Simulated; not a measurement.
B:
```
CELL_PARAMETERS angstrom
      1.87762     0.00000     0.00000
      0.00000     1.87762     0.00000
      0.00000     0.00000     1.87762
ATOMIC_POSITIONS crystal
  B  0.00000 0.00000 0.00000
```

Relaxed with PBEsol. Special points in fractions of this cell's reciprocal vectors: Γ (0.000, 0.000, 0.000); X (0.000, 0.500, 0.000); M (0.500, 0.500, 0.000).

Problem. List the band energies nearest the Fermi level at these points for DFT-PBEsol with PAW potentials.

Solution. In eV from the Fermi level; all valence levels below (degenerate sets whole) and the lowest energy above (given once, whatever its degeneracy); … stands for higher levels left out.

| k | below | above |
|---|---|---|
| Γ | -15.86 | 13.78 … |
| X | -8.32 -6.16 | 17.71 … |
| M | -1.94 -1.94 | 4.50 … |

Space group Pm-3m (simple cubic). The cell is a constructed one: a structure type filled with these elements; neither database checked (COD, Materials Project) lists it. It is not the phase usual at ambient conditions (space group No. 166). The PBEsol relaxation kept the symmetry of its start; whether a distortion lowers the energy is not shown.

Potentials: the earlier of the program's two PAW sets. The files were generated under PBE; for other functionals the program regenerates the frozen cores, and for LDA and PBEsol the local potential too.
